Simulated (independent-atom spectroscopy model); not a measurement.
Simulated ion backscattering from a thin film (Rutherford cross sections with L'Ecuyer screening, mean atomic weights, no energy loss or resonances); ideal resolution, and atoms about as light as the ion give no peak. Conditions: 3 MeV ⁷Li ions, scattering angle 170°.

Question: Which composition gives this spectrum?

```
energy (keV)  relative intensity
         210                 1.0
        1606                19.0
        2583               100.0
```

In this model the signal per atom, relative to the largest, is 0.00286 for the peak at 210, 0.0759 for the peak at 1606, 1.00 for the peak at 2583.

A. Sc₁₀ReC₆
B. Sc₅Re₂C₇
C. Sc₁₀ReC₅
D. Sc₁₀Re₄C₇

Answer: B. Assignments: 210 C, 1606 Sc, 2583 Re. Intensity over signal per atom gives C 1.0/0.00286 ≈ 350, Sc 19.0/0.0759 ≈ 250, Re 100.0/1.00 ≈ 100, in the ratio 7 : 5 : 2.
